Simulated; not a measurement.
MgS:
```
MgS
1.0
    0.00000     2.61489     2.61489
    2.61489     0.00000     2.61489
    2.61489     2.61489     0.00000
Mg S
1 1
Direct
  0.50000   0.50000   0.50000
  0.00000   0.00000   0.00000
```

Relaxed with PBE.

Problem. Give the optical modes at the zone centre with their infrared and Raman activity from DFPT, PBE in a plane-wave PAW code.

Solution. Transverse frequencies, without the LO–TO term; a row sums one degenerate level.

```json
[
 {"ω (cm⁻¹)": "224", "degeneracy": "3", "IR ((D/Å)²/amu)": "27.54", "Raman (Å⁴/amu)": "0", "activity": "IR", "symmetry": "T1u"}
]
```

Problem. How high does the top mode go among those that the LO–TO term moves?

Solution. 389 cm⁻¹ for q along x.

Space group Fm-3m (rock salt). The cell was relaxed with PBE under the symmetry of its start; phonons on a q-mesh show no instability. The volume moved by -28 % from the start of the relaxation.

Potentials: the later of the program's two PAW sets.
